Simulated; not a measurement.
Given:

PdS2:
```xyz
12
Lattice="5.4930 0.0000 0.0000 0.0000 5.5861 0.0000 0.0000 0.0000 8.8041" Properties=species:S:1:pos:R:3 pbc="T T T"
Pd     2.7465     0.0000     4.4020
Pd     0.0000     0.0000     0.0000
Pd     0.0000     2.7931     4.4020
Pd     2.7465     2.7931     0.0000
S      3.3249     0.6228     0.6283
S      2.1682     4.9633     8.1758
S      4.9147     4.9633     5.0304
S      0.5784     0.6228     3.7737
S      0.5784     2.1702     8.1758
S      4.9147     3.4159     0.6283
S      2.1682     3.4159     3.7737
S      3.3249     2.1702     5.0304
```

This is the PBE-relaxed structure. Tensor components refer to the Cartesian frame of this cell.

All from plane-wave PAW PBE, unless another level is named. Give the smallest direct gap on the standard path.

1.35 eV.

What about the band gap?

0.70 eV (indirect).

Give the formation energy from the elements (no fitted shifts).

-0.29 eV/atom.

And the conduction-band minimum?

off the standard path, at k = (0.398, 0.466, 0.000).

What about the valence-band maximum?

at Γ.

Space group Pbca. The workflow started from a Materials Project entry (that database holds measured and hypothetical structures alike); the Crystallography Open Database files this formula in space group No. 61, but the cells were not matched. Whether it is the stable phase at ambient conditions was not checked. Symmetry was held in the PBE relaxation; whether a distortion lowers the energy is not shown. The run is not spin-polarised. The volume lies over 15 % above that of the usual cell of this phase: another minimum, or an error of the functional. A crystal of weakly bound layers computed without a dispersion correction: the cell and the soft elastic constants depend strongly on that. The references are the lowest solids computed at this level, not always the standard phases. Spin–orbit coupling is left out wherever it is not named.

Potentials: the earlier of the program's two PAW sets.
